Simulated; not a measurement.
Input file for the unnamed code:

Unnamed-code input:
```yaml
crystal:
  lattice:
    - [0.0, 2.4631727052, 2.4631727052]
    - [2.4631727052, 0.0, 2.4631727052]
    - [2.4631727052, 2.4631727052, 0.0]
  atoms:
    - { symbol: Pb, position: [0.0, 0.0, 0.0] }
kpoints:
  mp_grid: { grid: [14, 14, 14] }
basis: { xc_grid: 2 }
hamiltonian:
  xc: pbesol
  pseudopotentials: { paw: { folder: ./paw }, kind: paw }
scf:
  occupations: { method: gaussian, width: 0.1 }
relax:
  f_tol: 0.01
  max_steps: 60
  cell: { stress_tol: 0.008 }
output: { eigenvalues: true }
```

Output (shortened):

```
Relaxation: its limit of steps is 60 (relax.max_steps)
Pseudopotentials: kind: paw
Pseudopotential: Pb, paw, valence charge 14
Functional definition: PBEsol
Crystal: 1 atoms, lattice volume = 29.889 Å³
Basis set: ecut = 420 eV, 561 PW (Γ), exchange–correlation on 48×48×48 points (8 copies of the dense FFT grid, shifted against one another)
Bands: 11, of which v1, the nominal top of the filled ones, is band 7 counted from 1 (6 counted from 0)
Symmetry: 48 space group operations
Space group: Fm-3m (ITA 225), of the structure as read, at distance tolerance 3.1e-5 Å
k-points: 104 of 2744
PAW frozen core: Pb, regenerated for the run's functional, and the local potential with it
Initial density: superposition of atomic densities (chi_scale 0.1, normalization cell)
Initial wavefunctions: pseudopotential atomic-orbital guess
Eigensolver: davidson
Functional: x = pbesol(κ = 0.804, μ = 0.12345679012345678), c = pbesol(β = 0.046)
SCF iter   1: F=—  HF=-11757.186732 eV  |F-HF|=—  |Δ(HF+E_count)|=         —  Δρ=9.06e-3  dr2=3.78e-2  ethr=3.10e-3  ⟨swp⟩=5.9  Hψ=7890  notcnv=0
all-band conjugate gradients solve this SCF's bands
preconditioner: auto → none
SCF iter   2: F=—  HF=-11757.174585 eV  |F-HF|=—  |Δ(HF+E_count)|=   1.21e-2  Δρ=5.45e-3  dr2=1.39e-2  ethr=2.70e-4  ⟨swp⟩=1.4  Hψ=2038  notcnv=0  defer=4
SCF iter   3: F=—  HF=-11757.169335 eV  |F-HF|=—  |Δ(HF+E_count)|=   5.25e-3  Δρ=7.83e-4  dr2=1.03e-4  ethr=9.94e-5  ⟨swp⟩=2.0  Hψ=1941  notcnv=0  defer=5
SCF iter   4: F=—  HF=-11757.169307 eV  |F-HF|=—  |Δ(HF+E_count)|=   2.78e-5  Δρ=1.21e-4  dr2=6.89e-6  ethr=7.35e-7  ⟨swp⟩=2.0  Hψ=2043  notcnv=0  defer=24
SCF iter   5: F=—  HF=-11757.169307 eV  |F-HF|=—  |Δ(HF+E_count)|=   5.43e-7  Δρ=1.97e-5  dr2=7.79e-8  ethr=7.14e-10  ⟨swp⟩=6.7  Hψ=7143  notcnv=0
SCF iter   6: F=-11757.169307 eV  HF=-11757.169307 eV  |F-HF|=4.07e-9  |Δ(HF+E_count)|=   1.90e-8  Δρ=3.58e-6  dr2=3.48e-9  ethr=5.57e-10  ⟨swp⟩=2.0  Hψ=4101  notcnv=0
SCF 1 converged in 6 iterations: F = -11757.169307 eV  dr2 = 3.48e-9
relax step   1: F+E_penalty+E_count = -11757.16930657 eV  Δ(F+E_penalty+E_count) = +0.000e0 eV  max|allowed force component| = 0.000e0 eV/Å  Δτ_max = 0.0000 Å  P = +0.252 GPa  Ω = 29.889 Å³  (6 SCF iters, dr2 threshold 1.00e-7 eV, accepted)
density extrapolation: transplant  |δρ|_rms = 6.269e-3 e/Å³  SAD shift = 3.969e-3 e/Å³
Crystal: 1 atoms, lattice volume = 30.060 Å³
Basis set: ecut = 420 eV, 609 PW (Γ), exchange–correlation on 48×48×48 points (8 copies of the dense FFT grid, shifted against one another)
Initial density: handed on by an earlier stage of this run
Initial wavefunctions: those handed on with the density
iter 1 solved again at ethr=4.61e-9 eV; its pass at ethr=3.10e-3 eV (dr2=6.45e-7 eV) is discarded
SCF iter   1: F=—  HF=-11757.169398 eV  |F-HF|=—  |Δ(HF+E_count)|=         —  Δρ=7.53e-5  dr2=1.78e-6  ethr=4.61e-9  ⟨swp⟩=3.6  Hψ=10850  notcnv=0
preconditioner: auto → none
SCF iter   2: F=—  HF=-11757.169399 eV  |F-HF|=—  |Δ(HF+E_count)|=   8.00e-7  Δρ=2.94e-5  dr2=1.37e-7  ethr=4.61e-9  ⟨swp⟩=2.0  Hψ=1864  notcnv=0
SCF iter   3: F=-11757.169399 eV  HF=-11757.169399 eV  |F-HF|=1.73e-8  |Δ(HF+E_count)|=   8.19e-8  Δρ=1.18e-5  dr2=2.08e-8  ethr=5.98e-10  ⟨swp⟩=5.9  Hψ=5057  notcnv=0
SCF 2 converged in 3 iterations: F = -11757.169399 eV  dr2 = 2.08e-8
relax step   2: F+E_penalty+E_count = -11757.16939871 eV  Δ(F+E_penalty+E_count) = -9.214e-5 eV  max|allowed force component| = 0.000e0 eV/Å  Δτ_max = 0.0000 Å  P = -0.024 GPa  Ω = 30.060 Å³  energy of the carried Pulay correction = -2.897e-5 eV  (3 SCF iters, dr2 threshold 1.00e-7 eV, accepted)
density extrapolation: transplant  |δρ|_rms = 6.235e-3 e/Å³  SAD shift = 3.413e-4 e/Å³
Crystal: 1 atoms, lattice volume = 30.046 Å³
iter 1 solved again at ethr=1.24e-10 eV; its pass at ethr=3.10e-3 eV (dr2=1.74e-8 eV) is discarded
SCF iter   1: F=—  HF=-11757.169401 eV  |F-HF|=—  |Δ(HF+E_count)|=         —  Δρ=1.01e-5  dr2=1.79e-8  ethr=1.24e-10  ⟨swp⟩=3.1  Hψ=10755  notcnv=0
preconditioner: auto → none
SCF iter   2: F=—  HF=-11757.169402 eV  |F-HF|=—  |Δ(HF+E_count)|=   1.23e-6  Δρ=3.66e-6  dr2=1.87e-9  ethr=1.24e-10  ⟨swp⟩=2.2  Hψ=1763  notcnv=0
SCF iter   3: F=-11757.169402 eV  HF=-11757.169402 eV  |F-HF|=1.64e-10  |Δ(HF+E_count)|=   1.82e-9  Δρ=1.19e-6  dr2=1.89e-10  ethr=1.00e-11  ⟨swp⟩=4.2  Hψ=3262  notcnv=0
SCF 3 converged in 3 iterations: F = -11757.169402 eV  dr2 = 1.89e-10
relax step   3: F+E_penalty+E_count = -11757.16940229 eV  Δ(F+E_penalty+E_count) = -3.580e-6 eV  max|allowed force component| = 0.000e0 eV/Å  Δτ_max = 0.0000 Å  P =  0.000 GPa  Ω = 30.046 Å³  energy of the carried Pulay correction = -2.648e-5 eV  (3 SCF iters, dr2 threshold 1.40e-9 eV, accepted)
Crystal: 1 atoms, lattice volume = 30.046 Å³
Initial wavefunctions: pseudopotential atomic-orbital guess (no wavefunctions were taken with the density)
iter 1 solved again at ethr=1.13e-7 eV; its pass at ethr=3.10e-3 eV (dr2=1.58e-5 eV) is discarded
SCF iter   1: F=—  HF=-11757.169427 eV  |F-HF|=—  |Δ(HF+E_count)|=         —  Δρ=1.82e-5  dr2=7.09e-9  ethr=1.13e-7  ⟨swp⟩=3.2  Hψ=11507  notcnv=0
preconditioner: auto → none
SCF iter   2: F=—  HF=-11757.169430 eV  |F-HF|=—  |Δ(HF+E_count)|=   2.64e-6  Δρ=8.92e-6  dr2=1.39e-9  ethr=5.06e-11  ⟨swp⟩=2.6  Hψ=1833  notcnv=0
SCF iter   3: F=—  HF=-11757.169430 eV  |F-HF|=—  |Δ(HF+E_count)|=   8.70e-9  Δρ=1.40e-6  dr2=4.30e-11  ethr=9.95e-12  ⟨swp⟩=1.2  Hψ=1210  notcnv=0
SCF iter   4: F=—  HF=-11757.169430 eV  |F-HF|=—  |Δ(HF+E_count)|=  2.24e-10  Δρ=8.66e-8  dr2=5.20e-13  ethr=3.07e-13 (applied; sched 1.00e-12)  ⟨swp⟩=2.1  Hψ=1796  notcnv=0
SCF iter   5: F=-11757.169430 eV  HF=-11757.169430 eV  |F-HF|=5.46e-12  |Δ(HF+E_count)|=  5.46e-12  Δρ=7.49e-9  dr2=8.47e-15  ethr=1.00e-12  ⟨swp⟩=5.3  Hψ=4835  notcnv=0
SCF 4 converged in 5 iterations: F = -11757.169430 eV  dr2 = 8.47e-15
relax step   4: F+E_penalty+E_count = -11757.16943002 eV  Δ(F+E_penalty+E_count) = -2.773e-5 eV  max|allowed force component| = 0.000e0 eV/Å  Δτ_max = 0.0000 Å  P = +0.000 GPa  Ω = 30.046 Å³  stress off target by 1.87e-5 GPa  SCF on the basis re-selected at this cell (its energy is not comparable with the rows above)  (5 SCF iters)
basis re-selected at this cell: Δ(F+E_penalty+E_count) = -2.773e-5 eV, ΔP = +0.000 GPa vs the last step
SCF converged after 5 iterations
Stability not checked (too_few_readings)
Free energy (F): -11757.169430 eV
Harris-Foulkes:  -11757.169430 eV  (|F-HF|=5.46e-12)
Internal energy: -11757.167348 eV  (E = F + TS)
E sigma→0 (E₀):  -11757.168389 eV
Entropy (-TS):   -0.002082 eV (-2.082 meV/atom)
Fermi energy:    11.156137 eV
--- Per-component energies (eV) ---
  E_band       = -33.876831
  E_kinetic    = 293.523690
  E_local      = -973.477572  (includes V_loc(G=0)·N_el)
  E_nonlocal   = 307.242793
  E_hartree    = 373.774758
  E_xc         = -204.379124
  E_vxc        = -138.362406  (∫ρ·V_xc dr)
  E_paw        = -10242.849294  (= ΣΔE_a)
  E_vpaw       = -270.352843  (= ΣTr[D̂ρ^β])
  E_aug_tail   = -0.000009  (compensation charges beyond the density's cutoff)
  E_ewald      = -1311.064760
  E_core_change = 0.062170  (= ΣΔE_core)
  E_smearing   = -0.002082  (= −TS)
  E_closure    =  0.000000  (closes the sum)
  Σ components = -11757.169430   (vs F -11757.169430, Δ=0.00e0)
  [band-id]    e_kinetic+e_local+e_nonlocal+2·e_hartree+e_vxc+e_vpaw+e_augmentation_tail = -33.876831   (vs E_band -33.876831, Δ=7.48e-7)
--- Forces (eV/Å), atoms counted from 1 ---
  atom   1  Pb     0.00000000     0.00000000     0.00000000
  max |Σ_I F_I| component: 0.0 eV/Å
--- Stress (GPa, compression-positive) ---
        0.000019       0.000000       0.000000
        0.000000       0.000019       0.000000
        0.000000       0.000000       0.000019
  P = ⅓ Tr σ = 0.0000 GPa (0.000 kbar)
  The stress holds the Pulay correction. Without it, at fixed plane waves, as pw.x and ABINIT print it: P = -0.0271 GPa
  The stress includes an estimate of the error left by incomplete SCF convergence (largest component  0.0000 GPa; it does not cover the PAW one-centre terms).
--- Band table (eV; the first three rows and the last of 104) ---
  k-point 0: bands = ["-5.8804", "-5.8804", "-5.8804", "-5.7343", "-5.7343", "-0.7089", "18.6118", "18.6118", "18.6118", "20.8718", "22.5402"]
  k-point 1: bands = ["-5.8806", "-5.8727", "-5.8727", "-5.7349", "-5.7349", "-0.6096", "17.4017", "18.4864", "18.4864", "20.6529", "23.0650"]
  k-point 2: bands = ["-5.8822", "-5.8552", "-5.8552", "-5.7322", "-5.7322", "-0.3112", "15.2102", "18.1677", "18.1677", "20.3842", "23.8314"]
  k-point 103: bands = ["-5.8745", "-5.8725", "-5.7637", "-5.6804", "-5.5599", "4.5140", "9.2369", "10.2587", "11.4286", "21.4034", "22.2304"]
  band table: 11 of 11 bands, residual norms ≤ 1.0e-3 eV
--- Relaxed structure (3 steps of the walk, 3 accepted, 1 SCFs on fresh bases) ---
  F+E_penalty+E_count = -11757.16943002 eV   max|allowed force component| = 0.000e0 eV/Å   (the final SCF, on the basis selected at the relaxed cell)
to start a new deck from the relaxed geometry:
  cell:  # Å, volume = 30.0455 Å³
    - [0.0, 2.467459374369294, 2.467459374369294]
    - [2.467459374369294, 0.0, 2.467459374369294]
    - [2.467459374369294, 2.467459374369294, 0.0]
  atoms:
    - { symbol: Pb, position: [0.0, 0.0, 0.0] }
```

Cost: very roughly 10 core-seconds on shared cores.

Symmetry was held in the PBEsol relaxation. Spin–orbit coupling is left out wherever it is not named.

Potentials: the earlier of the program's two PAW sets. The files were generated under PBE; for other functionals the program regenerates the frozen cores, and for LDA and PBEsol the local potential too.

The unnamed code is a plane-wave DFT program.
